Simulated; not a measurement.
## Property card for FeBiO3

FeBiO₃:
```yaml
crystal:
  lattice:
    - [-2.96963, 3.66253, 3.24414]
    - [2.96963, -3.66253, 3.24414]
    - [2.96963, 3.66253, -3.24414]
  atoms:
    - { symbol: Bi, position: [0.88251, 0.13251, 0.75000] }
    - { symbol: Fe, position: [0.05606, 0.55606, 0.50000] }
    - { symbol: O, position: [0.21855, 0.46855, 0.75000] }
    - { symbol: O, position: [0.71965, 0.45515, 0.73550] }
    - { symbol: O, position: [0.71965, 0.98415, 0.26450] }
    - { symbol: Bi, position: [0.38251, 0.13251, 0.25000] }
    - { symbol: Fe, position: [0.55606, 0.55606, 0.00000] }
    - { symbol: O, position: [0.71855, 0.46855, 0.25000] }
    - { symbol: O, position: [0.21965, 0.45515, 0.23550] }
    - { symbol: O, position: [0.21965, 0.98415, 0.76450] }
```
The run is spin-polarised; directions of the spins, atom by atom: 0 ↑ 0 0 0 0 ↓ 0 0 0.

Space group Amm2 (No. 38); conventional cell a = 3.6625 Å, b = 5.9393 Å, c = 6.4883 Å, α = 90.00°, β = 90.00°, γ = 90.00°.

Method: the unnamed program at the PBE level (PAW). Geometry: relaxed at this level of theory. Other levels are named where they apply.

### Cell and energy

* **Volume per atom**: 14.11 Å³
* **Density**: 7.36 g/cm³
* **Formation energy from the elements (no fitted shifts)**: -1.18 eV/atom

### Electronic structure

* **Band gap**: 0.97 eV (indirect)
* **Valence-band maximum**: on the Σ0–Γ line, 74 % of the way from Σ0 (k = -0.109, 0.109, 0.109 in fractions of the reciprocal vectors)
* **Conduction-band minimum**: at S (k = 0.000, 0.500, 0.500 in fractions of the reciprocal vectors) (2 equivalent valleys)
* **Smallest direct gap on the standard path**: 1.07 eV
* **Electron effective mass**: 2.6, 3.4, 8.8 mₑ (principal values)
* **Hole effective mass**: 0.70, 3.2, 5.3 mₑ (principal values)

### Magnetism

Magnetic order: antiferromagnetic
Net moment: 0.00 μB per atom

The start of the workflow was typed in or built on a structure type; neither database checked (COD, Materials Project) lists it. It is not the phase usual at ambient conditions (space group No. 161). Symmetry was held in the PBE relaxation, as lowered by the spin order; its stability against distortions is not shown here. Spin order of the final state: antiferromagnetic, chosen from 5 collinear starts compared on coarse meshes (ties went to the first, and starts can fall back to one state), not a proven ground state. No Hubbard U is applied. Point labels and valley counts follow the cell and symmetry of the run, lower than the named group. The references are the lowest solids computed at this level, not always the standard phases (solids in place of the gases). Scalar-relativistic: spin–orbit coupling is off unless named, which matters more the heavier the elements.

Potentials: the earlier of the program's two PAW sets.
